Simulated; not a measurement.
Ge₃N₄:
```cif
data_Ge6N8
_chemical_formula_sum 'Ge6 N8'
_space_group_name_H-M_alt 'P63/m'
_space_group_IT_number 176
_space_group_name_Hall '-P 6c'
_cell_length_a 8.05721
_cell_length_b 8.05721
_cell_length_c 3.08473
_cell_angle_alpha 90.000
_cell_angle_beta 90.000
_cell_angle_gamma 120.000
loop_
_atom_site_label
_atom_site_type_symbol
_atom_site_symmetry_multiplicity
_atom_site_Wyckoff_symbol
_atom_site_fract_x
_atom_site_fract_y
_atom_site_fract_z
_atom_site_occupancy
Ge1 Ge 6 h 0.23717 0.40660 0.25000 1
N1 N 2 c 0.33333 0.66667 0.25000 1
N2 N 6 h 0.33037 0.02579 0.25000 1
```

Relaxed at zero pressure with PBEsol (plane waves, PAW).

Q: The volume is raised by 6 % and shape and atoms relax at that volume. What pressure results, and how do the axes share the change?

A: -9.7 GPa; a 2.1 %, b 2.1 %, c 1.8 %; the energy rises by 24 meV/atom.

Q: The gap sampled on the k-mesh is 2.08 eV before. And after?

A: 1.44 eV.

Q: Give the new structure.

A: 
Space group P6₃/m (No. 176); a = 8.2234 Å, b = 8.2234 Å, c = 3.1390 Å, α = 90.00°, β = 90.00°, γ = 120.00°

```
atom  site  symmetry       x       y       z
----  ----  --------  ------  ------  ------
Ge      6h       m..  0.2323  0.4063  0.2500
N       2c      -6..  0.3333  0.6667  0.2500
N       6h       m..  0.3315  0.0304  0.2500
```

The phase is kept; no other phase was compared at this pressure.

Space group P6_3/m. Symmetry was held in the PBEsol relaxation. Spin–orbit coupling is left out wherever it is not named.

Potentials: the earlier of the program's two PAW sets. The files were generated under PBE; for other functionals the program regenerates the frozen cores, and for LDA and PBEsol the local potential too.
